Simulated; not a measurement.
Calculated coordination and 27Al quadrupole coupling for Al5CuSe8

Cell: a computed structure from the Materials Project (it need not be an observed phase), taken as it stands.

Space group F-43m (No. 216); a = 10.5401 Å.

| site | Wyckoff | site symmetry | x | y | z |
| --- | --- | --- | --- | --- | --- |
| Al1 | 4c | -43m | 0.7500 | 0.2500 | 0.7500 |
| Al2 | 16e | .3m | 0.1321 | 0.6321 | 0.3679 |
| Cu | 4b | -43m | 0.5000 | 0.5000 | 0.5000 |
| Se7 | 16e | .3m | 0.6163 | 0.1163 | 0.6163 |
| Se11 | 16e | .3m | 0.3689 | 0.3689 | 0.6311 |

One atom of each set is listed; the run and its k-mesh use a cell of 14 atoms with edges of 7.45, 7.45, 7.45 Å.

Method: Kohn–Sham DFT, r2SCAN, plane waves and PAW, scalar-relativistic, 500 eV cutoff, Γ-centred 5×5×5 k-points, Fermi–Dirac smearing 0.02 eV.

Q(27Al) = 146.6 mb.

Q: Order the Al environments from the weakest to the strongest quadrupole coupling.
A. Al1: 4 Se at 2.44 Å
B. Al2: 6 Se at 2.50–2.63 Å

A: A (0 MHz, η = –), B (1.05 MHz, η = 0.00).

An axis of threefold or higher order runs through Al2, so V_zz lies along it and η is zero. Al1 sits on a cubic site, where every gradient vanishes.

With these PAW files V_zz is typically within 2 to 3 % of all-electron values, but misses above 10 % occur on Al.

Timing: the run behind this (14 atoms in its input) needed 87 s on one thread of Arm Neoverse V2. Launch command: `dft run input.yaml --threads 1 --pin off --max-ram 2560MiB --backend cpu --events-out ev --progress --plain --runs-dir out`. The host was shared with other jobs. The program was a development build.
